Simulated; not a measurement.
**Hg$_{2}$WCl$_{6}$: settings compared**

Input:

```yaml
crystal:
  lattice:
    - [0.0, 4.884236, 4.884236]
    - [4.884236, 0.0, 4.884236]
    - [4.884236, 4.884236, 0.0]
  atoms:
    - { symbol: W, position: [0.0, 0.0, 0.0] }
    - { symbol: Hg, position: [0.25, 0.25, 0.25] }
    - { symbol: Hg, position: [0.75, 0.75, 0.75] }
    - { symbol: Cl, position: [0.2312, 0.7688, 0.7688] }
    - { symbol: Cl, position: [0.7688, 0.2312, 0.7688] }
    - { symbol: Cl, position: [0.7688, 0.2312, 0.2312] }
    - { symbol: Cl, position: [0.2312, 0.7688, 0.2312] }
    - { symbol: Cl, position: [0.7688, 0.7688, 0.2312] }
    - { symbol: Cl, position: [0.2312, 0.2312, 0.7688] }
  symmetry: { tolerance: 0.0003 }
kpoints:
  mp_grid: { grid: [3, 3, 3], shift: [0, 0, 0] }
magnetization:
  spin_polarized: false
scf:
  occupations: { method: cold, width: 0.1091 }
hamiltonian:
  pseudopotentials: { kind: paw }
  xc: r2scan
basis:
  ecutwfc: 500
output:
  forces: true
  stress: true
  eigenvalues: true
  write_density: true
  write_potential: true
  elf: true
  volumetric_format: npy
```

Launch command:

```bash
dft run input.yaml --threads 1 --pin off --max-ram 2560MiB --backend cpu --events-out ev --progress --plain --runs-dir out
```

Origin of the cell: a known structure type with other elements, at an estimated volume, so it need not be a known compound.

Output of this run (shortened):

```
Pseudopotentials: kind: paw
Pseudopotential: W, paw, valence charge 14, recommended cutoff 500 eV (meta_gga), W.paw
Pseudopotential: Hg, paw, valence charge 20, recommended cutoff 500 eV (meta_gga), Hg.paw
Pseudopotential: Cl, paw, valence charge 7, recommended cutoff 500 eV (meta_gga), Cl.paw
Functional definition: r2SCAN
  exchange = r2scan_x(k0 = k0, k1 = k1, a1 = a1)
  correlation = r2scan_c
Crystal: 9 atoms, lattice volume = 233.034 Å³
Basis set: ecut = 500 eV, 5961 PW (Γ), exchange–correlation on 216×216×216 points (64 copies of the dense FFT grid, shifted against one another)
Bands: 58, of which v1, the nominal top of the filled ones, is band 48 counted from 1 (47 counted from 0)
Symmetry: 48 space group operations
[… 11 lines left out …]
Initial density: superposition of atomic densities (neutral atoms: chi_scale 0, normalization atom), corrected by the library's trained network
Functional: x = r2scan, c = r2scan; τ floored in thin density (d = 2e-4 eV/Å³)
SCF iter   1: F=—  HF=-44561.071736 eV  Δρ=9.22e-3  dr2=5.36e-1  dr2_τ=9.57e-2  defer=4
SCF iter   2: F=—  HF=-44560.999417 eV  S|Δr|=   2.19e-1  Δρ=5.44e-3  dr2=1.25e-1  dr2_τ=4.39e-2  defer=17
SCF iter   3: F=—  HF=-44561.038150 eV  S|Δr|=   1.98e-1  Δρ=2.34e-3  dr2=1.44e-2  dr2_τ=9.24e-4  defer=17
SCF iter   4: F=—  HF=-44561.027195 eV  S|Δr|=   3.64e-2  Δρ=7.67e-4  dr2=1.08e-3  dr2_τ=1.39e-4  defer=17
SCF iter   5: F=—  HF=-44561.028750 eV  S|Δr|=   5.41e-3  Δρ=1.91e-4  dr2=1.20e-4  dr2_τ=8.68e-6  defer=17
[… 4 lines left out …]
SCF iter  10: F=-44561.027996 eV  HF=-44561.027996 eV  S|Δr|=   2.91e-5  Δρ=3.12e-7  dr2=2.68e-10  dr2_τ=1.91e-11
SCF iter  11: F=—  HF=-44561.041939 eV  Δρ=2.41e-5  dr2=2.54e-6  dr2_τ=1.89e-7
SCF iter  12: F=—  HF=-44561.041940 eV  S|Δr|=   1.08e-7  Δρ=3.43e-5  dr2=8.63e-6  dr2_τ=7.11e-7  recentre
SCF iter  13: F=—  HF=-44561.041939 eV  S|Δr|=   8.70e-8  Δρ=6.76e-6  dr2=2.03e-7  dr2_τ=2.04e-8
SCF iter  14: F=-44561.041939 eV  HF=-44561.041939 eV  S|Δr|=   6.20e-9  Δρ=1.67e-6  dr2=1.33e-8  dr2_τ=1.61e-9
SCF 1 converged in 14 iterations: F = -44561.041939 eV  dr2 = 1.33e-8
SCF converged after 14 iterations
Stability not checked: this state was not tested for a lower state beside it, because cold or Methfessel-Paxton smearing, or corrected tetrahedra, fill the levels in a way that the test cannot read (fill_not_monotonic; […]
Free energy (F): -44561.041939 eV
F+E_penalty+E_count: -44561.041939 eV  (lagrangian_ev)
Harris-Foulkes:  -44561.041939 eV  (|F-HF|=1.20e-9)
Internal energy: -44561.041939 eV  (E = F + TS)
E sigma→0 (E₀):  -44561.041939 eV
Fermi energy:    5.485532 eV
Smearing:        width narrowed from 0.1091 eV (input) to 0.0596 eV after iteration 10, whose occupations did not sum to the number of electrons (Fermi level in a gap)
--- Per-component energies (eV) ---
  E_band       = -1530.852862
  E_kinetic    = 2627.521102
  E_local      = -10100.652093  (includes V_loc(G=0)·N_el)
  E_nonlocal   = 320.369193
  E_hartree    = 4101.357209
  E_xc         = -1287.363550
  E_vxc        = -1644.062968  (∫ρ·V_xc dr)
  E_paw        = -32537.818094  (= ΣΔE_a)
  E_vpaw       = -1032.983792  (= ΣTr[D̂ρ^β])
  E_aug_tail   = 0.000950  (compensation charges beyond the density's cutoff)
  E_vtau       = 96.232624  (kinetic-family band-sum trace: ∫τ·v_τ [+ j·A + Jᵃ·Aᵃ] dr)
  E_ewald      = -7682.752409
  E_core_change = -1.704245  (= ΣΔE_core)
  E_smearing   = 0.000000  (= −TS)
[… 7 lines left out …]
  atom   5  Cl    -0.000000    -0.944345    -0.000000
  atom   6  Cl     0.944345    -0.000000     0.000000
  atom   7  Cl     0.000000     0.944345     0.000000
  atom   8  Cl     0.000000     0.000000    -0.944345
  atom   9  Cl     0.000000    -0.000000     0.944345
  max |Σ_I F_I| component: 6.66e-16 eV/Å
--- Stress (GPa, compression-positive) ---
        4.042467      -0.000000       0.000000
       -0.000000       4.042467       0.000000
        0.000000       0.000000       4.042467
  P = ⅓ Tr σ = 4.0425 GPa (40.425 kbar)
```

The same input was run again with these changes:

1. `basis.xc_grid` default → 1; `crystal.symmetry` { tolerance: 0.0003 } → { detect: false }
2. `scf.mixing.algorithm` default → msr1; `scf.mixing.beta` default → 0.3; `hamiltonian.pseudopotentials` { kind: paw } → { kind: nc, accuracy: standard }
3. `basis.ecutwfc` 500 → "18.4 Ry"
4. `basis.ecutwfc` 500 → 30; `scf.max_iter` default → 80

```json
{"run": "base", "end": "converged", "SCF iterations": "14", "P (GPa)": "4.04", "max force component (eV/Å)": "0.944", "moment (μB)": "–", "ΔE(σ→0) (meV/atom)": "0"}
{"run": "1", "end": "converged", "SCF iterations": "14", "P (GPa)": "4.04", "max force component (eV/Å)": "0.949", "moment (μB)": "–", "ΔE(σ→0) (meV/atom)": "0.00"}
{"run": "2", "end": "converged", "SCF iterations": "15", "P (GPa)": "3.68", "max force component (eV/Å)": "0.868", "moment (μB)": "–", "ΔE(σ→0) (meV/atom)": "–"}
{"run": "3", "end": "converged", "SCF iterations": "13", "P (GPa)": "4.06", "max force component (eV/Å)": "0.952", "moment (μB)": "–", "ΔE(σ→0) (meV/atom)": "397.24"}
{"run": "4", "end": "converged", "SCF iterations": "11", "P (GPa)": "-1488.62", "max force component (eV/Å)": "55.958", "moment (μB)": "–", "ΔE(σ→0) (meV/atom)": "457069.81"}
```

Energies are compared only where functional, datasets, charge and starting cell are the same.

Not properties of the system: run 3 (too coarse or loose: `basis.ecutwfc` = "18.4 Ry"), run 4 (a cutoff far too low).

Caveats of the base run: no spin-orbit coupling, though heavy elements are present.

Run 2: the cutoff lies below the datasets' advice; the norm-conserving files were made for PBE, not for this functional.
Run 3: the cutoff lies below the datasets' advice.
Run 4: no moments, though an odd count or open d shells may carry them; the cutoff lies below the datasets' advice; the k mesh is coarse if the cell is a metal.

The base run took 12 s of wall time on 1 CPU thread(s) of a shared host, from the program's own first density.
